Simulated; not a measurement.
ZrIr3 (I4/mmm), relaxed with PBEsol (plane waves, PAW): a = 3.938 Å, b = 3.938 Å, c = 7.913 Å, α = 90.00°, β = 90.00°, γ = 90.00°.

```
Quantity        Result
--------------  ------
ΔH_f (eV/atom)   -0.56
```

Q: The same phase is relaxed and computed with PBE in the same code. What are the cell and these values now?

A: a = b = 3.984 Å, c = 7.994 Å, α = β = γ = 90.00°.

- ΔH_f (eV/atom) = -0.57

Constructed cells (a structure type filled with these elements, in neither database checked): ZrIr3, I4/mmm (Ir on 2b, Ir on 4d, Zr on 2a). All cells were relaxed under the symmetry of their starts (and spin orders); stability against distortions was not tested throughout. Rows with no word on spin ran without spin polarisation. Spin–orbit coupling is left out wherever it is not named.

Potentials: the earlier of the program's two PAW sets. The files were generated under PBE; for other functionals the program regenerates the frozen cores, and for LDA and PBEsol the local potential too.

The program is a plane-wave DFT code.

Formation energies count from the lowest solids of the elements computed at the same level, not from gases.
